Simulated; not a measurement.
# A decomposition energy, worked out: NbTe4Mo

These are results of DFT PBE, scalar-relativistic, plane waves, PAW, not measurements. Settings: cutoff 420 eV, Γ-centred meshes spaced at most about 0.3 Å⁻¹, and about 0.25 Å⁻¹ or finer for metals (2π included), Gaussian smearing. No spin polarisation.

Formation energies are uncorrected and refer to the elements' standard structures at the same level.

Temperature and zero-point effects are left out. For metals, differences of a few meV/atom aren't resolved. No dispersion correction is applied, so the spacing and binding between layers, chains or molecules are poorly described (NbTe4Mo P-6m2, Te2Mo P6_3/mmc, NbTe2 C2/m). Spin–orbit coupling, which can matter for Te, is left out. The reference form of Te is held partly by dispersion forces, which this level lacks.

A trial structure of NbTe4Mo (reached from: Nb and Mo ordered on 2H molybdenite sites; relaxed: space group P-6m2 (No. 187), a = 3.623 Å, c = 14.736 Å) has a formation energy of -0.346 eV/atom. At its composition the lowest mixture among the elements and 10 reference phases computed alike (others may be missing) consists of these:

```tsv
phase	source	ΔE_f (eV/atom)
Te2Mo (P6_3/mmc)	Materials Project	-0.267
NbTe2 (C2/m)	COD	-0.462
```

Question: Write the balanced decomposition and find its energy per atom, per formula unit and per mole of formula units.

Answer: Balancing Nb, Te and Mo gives NbTe4Mo → Te2Mo + NbTe2. The left side holds 6 atoms, and the products take 3/6 (Te2Mo) and 3/6 (NbTe2) of them. The mixture therefore lies at 3/6 × (-0.267) + 3/6 × (-0.462) = -0.365 eV/atom. The reaction energy is -0.365 − (-0.346) = -0.019 eV/atom. Times 6 atoms that is -0.114 eV per NbTe4Mo, and times 96.485 it is -11 kJ per mole of NbTe4Mo. Decomposition is downhill, so the trial structure is unstable against this mixture. A margin this small is within the errors of the functional.
